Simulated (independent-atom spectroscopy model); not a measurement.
# X-ray reflectivity of InP / W / SiC

Model calculation of the specular X-ray reflectivity by Parratt recursion with Névot-Croce roughness and Henke factors; no beam divergence or background; θ is the grazing angle of incidence, not 2θ. Photon energy 17479.3 eV; layers from the top.

```csv
layer,density (g/cm³),thickness (nm),roughness of its top (nm)
InP,4.53,7.81,0.1
W,18.94,4.67,0.77
SiC,3.21,substrate,0.78
```

| θ (°) | log₁₀ R |
| --- | --- |
| 0.09 | -0.02 |
| 0.13 | -0.04 |
| 0.17 | -0.12 |
| 0.21 | -0.37 |
| 0.25 | -0.55 |
| 0.29 | -0.68 |
| 0.33 | -0.99 |
| 0.37 | -1.58 |
| 0.41 | -2.23 |
| 0.45 | -2.52 |
| 0.49 | -3.08 |
| 0.53 | -3.42 |
| 0.57 | -2.97 |
| 0.61 | -3.05 |
| 0.65 | -3.63 |
| 0.69 | -4.10 |
| 0.73 | -3.61 |
| 0.77 | -3.63 |
| 0.81 | -4.04 |
| 0.85 | -4.68 |
| 0.89 | -4.62 |
| 0.93 | -4.65 |
| 0.97 | -4.90 |
| 1.01 | -4.80 |
| 1.05 | -4.66 |
| 1.09 | -4.76 |
| 1.13 | -5.02 |
| 1.17 | -5.16 |
| 1.21 | -5.12 |
| 1.25 | -5.13 |
| 1.29 | -5.21 |
| 1.33 | -5.28 |
| 1.37 | -5.33 |
| 1.41 | -5.39 |
| 1.45 | -5.45 |
| 1.49 | -5.50 |
| 1.53 | -5.54 |
| 1.57 | -5.59 |
| 1.61 | -5.64 |
| 1.65 | -5.70 |
| 1.69 | -5.74 |
| 1.73 | -5.79 |
| 1.77 | -5.83 |
| 1.81 | -5.88 |
| 1.85 | -5.92 |
| 1.89 | -5.97 |
| 1.93 | -6.01 |
| 1.97 | -6.05 |
| 2.01 | -6.09 |
| 2.05 | -6.13 |

The reflectivity stays below one half from 0.21° on. Away from its ends the grid shows 5 minima deeper than 0.02 in log₁₀ R, and log₁₀ R is -6.1 at 2.05°.
